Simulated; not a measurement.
CsF (rock salt, Fm-3m), a = b = c = 5.9562 Å, α = β = γ = 90.00°; the cell used has 2 atoms.

Relaxed with PBEsol. Independent-particle spectrum: no excitons, no local fields, no scissors shift; 0.1 eV broadening; ε₁ of the summed bands alone.

Tabulate the dielectric function from the unnamed program at the PBEsol level (PAW).



```tsv
E (eV)	ε₁ xx	ε₂ xx
0.0	2.51	0.00
0.5	2.51	0.00
1.0	2.52	0.00
1.5	2.54	0.00
2.0	2.56	0.00
2.5	2.59	0.00
3.0	2.63	0.00
3.5	2.68	0.00
4.0	2.75	0.00
4.5	2.84	0.00
5.0	2.96	0.00
5.5	3.15	0.00
6.0	3.47	0.21
6.5	3.59	0.43
7.0	3.84	0.74
7.5	3.62	1.19
8.0	3.88	2.00
8.5	3.02	1.66
9.0	3.14	1.87
9.5	3.22	2.15
10.0	2.28	1.30
10.5	3.48	0.89
11.0	4.56	1.81
11.5	4.92	4.26
12.0	1.25	5.03
```

From ε at 5.9 eV (xx: 3.45 + 0.14i), find n, k, the normal reflectivity and the absorption coefficient.

n = 1.86, k = 0.038, R = 9 %, α = 2kE/ħc = 23000 cm⁻¹.

With all bands, ε∞ without local fields is 2.64. DFPT, with local fields, gives 2.42.

Symmetry was held in the PBEsol relaxation; of distortions, only those at the zone centre were tested. Scalar-relativistic: spin–orbit coupling is off unless named, which matters more the heavier the elements.

Potentials: the later of the program's two PAW sets.
